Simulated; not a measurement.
ZnGa2S4:
```
CELL_PARAMETERS angstrom
     -2.62928     2.62928     5.16686
      2.62928    -2.62928     5.16686
      2.62928     2.62928    -5.16686
ATOMIC_POSITIONS crystal
  Zn 0.25000 0.75000 0.50000
  Ga 0.00000 0.00000 0.00000
  Ga 0.75000 0.25000 0.50000
  S  0.38116 0.37455 0.51955
  S  0.62545 0.14500 0.00661
  S  0.85500 0.86161 0.48045
  S  0.13839 0.61884 0.99339
```

Relaxed with PBEsol. Special points in fractions of this cell's reciprocal vectors: Γ (0.000, 0.000, 0.000); X (0.000, 0.000, 0.500); P (0.250, 0.250, 0.250); N (0.000, 0.500, 0.000); M (0.500, 0.500, -0.500); S (0.315, 0.685, -0.315); S0 (-0.315, 0.315, 0.315); R (-0.129, 0.129, 0.500); G (0.500, 0.500, -0.129).

Q: List the band energies nearest the valence-band maximum at these points for PBEsol in a plane-wave PAW code.

A: In eV from the valence-band maximum; about four levels below and three above (degenerate sets whole), none deeper than 8.9 eV; points with the same levels are listed once.

```csv
k,below,above
Γ,-1.95 -1.95 -0.04 0.00 0.00,2.32 3.10 3.48
X,-1.06 -0.55 -0.52 -0.29,2.77 3.15 4.50
P,-1.03 -1.00 -0.51 -0.42,3.33 3.39 4.03
N,-1.66 -1.21 -1.05 -0.50,3.99 4.26 4.78
M,-1.49 -1.49 -0.83 -0.83,3.04 3.10 3.10
S,-1.64 -1.48 -0.74 -0.45,3.49 4.00 4.25
R,-1.13 -0.70 -0.61 -0.51,3.07 3.43 4.94
```

Space group I-4. The workflow started from a Materials Project entry (that database holds measured and hypothetical structures alike); the Crystallography Open Database copy checked does not list it. Whether it is the stable phase at ambient conditions was not checked. Symmetry was held in the PBEsol relaxation; its stability against distortions is not shown here. Scalar-relativistic: spin–orbit coupling is off unless named, which matters more the heavier the elements.

Potentials: the later of the program's two PAW sets.
